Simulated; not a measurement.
## What DFT gives for Li2Se

```yaml
crystal:
  lattice:
    - [0.00000, 2.97140, 2.97140]
    - [2.97140, 0.00000, 2.97140]
    - [2.97140, 2.97140, 0.00000]
  atoms:
    - { symbol: Li, position: [0.25000, 0.25000, 0.25000] }
    - { symbol: Li, position: [0.75000, 0.75000, 0.75000] }
    - { symbol: Se, position: [0.00000, 0.00000, 0.00000] }
```

Single point with PBE, no spin polarisation. Cutoff 420 eV, PAW datasets, 7×7×7 Γ-centred k mesh, fermi-dirac filling (width 0.1 eV).

(1) What is the band gap?

(2) What is the formation energy?

(3) What does the stress say?

(4) What do density and ELF say about some of the short contacts?

Origin: a known structure type with other elements, at an estimated volume, so it need not be a known compound.

Results:

(1) The gap is 2.95 eV, indirect (the least direct gap found is 3.51 eV). A semilocal functional usually gives too small a gap.

(2) -1.27 eV an atom against the elements' usual phases (free molecules for gases, crystals otherwise, with no correction for O₂ or N₂), so it is bound against them; other compounds may still compete. Relaxing would lower it.

(3) The pressure is 1.1 GPa (compression positive), so with the atoms held at these fractions the cell would first expand.

(4) Li–Se at 2.57 Å: least valence density 0.11 e/Å³ and ELF 0.03 there, a closed-shell (ionic or weak) contact. Li–Li at 2.97 Å: least valence density 0.06 e/Å³ and ELF 0.04 there, a closed-shell (ionic or weak) contact. Both are smooth PAW fields, read partly inside the augmentation spheres.

Cost: the run behind this (3 atoms in its input) took 19 s (wall time) on one thread (processor not recorded). The program was a development build.
